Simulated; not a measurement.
SrHfO3:
```
SrHfO3
1.0
    4.15038     0.00000     0.00000
    0.00000     4.15038     0.00000
    0.00000     0.00000     4.15038
Sr Hf O
1 1 3
Direct
  0.50000   0.50000   0.50000
  0.00000   0.00000   0.00000
  0.00000   0.50000   0.00000
  0.50000   0.00000   0.00000
  0.00000   0.00000   0.50000
```

This is the PBE-relaxed structure.

**Question.** All from DFT-PBE with PAW potentials, unless another level is named. Predict the electron effective mass, band 3 of 3 at the edge.

**Answer.** 0.35 along [100], 0.35 along [110], 0.47 along [111] (mₑ).

**Question.** And the band gap?

**Answer.** 3.77 eV (indirect).

**Question.** And the weight of the valence-edge state by species (Voronoi cells)?

**Answer.** O 99 %.

**Question.** Next, the valence-band maximum?

**Answer.** at R.

Space group Pm-3m (cubic perovskite). The workflow started from a Materials Project entry (that database holds measured and hypothetical structures alike); the Crystallography Open Database files this formula in space group No. 221, but the cells were not matched. Whether it is the stable phase at ambient conditions was not checked. Symmetry was held in the PBE relaxation; its stability against distortions is not shown here. No spin polarisation was allowed. Scalar-relativistic: spin–orbit coupling is off unless named, which matters more the heavier the elements.

Potentials: the later of the program's two PAW sets.
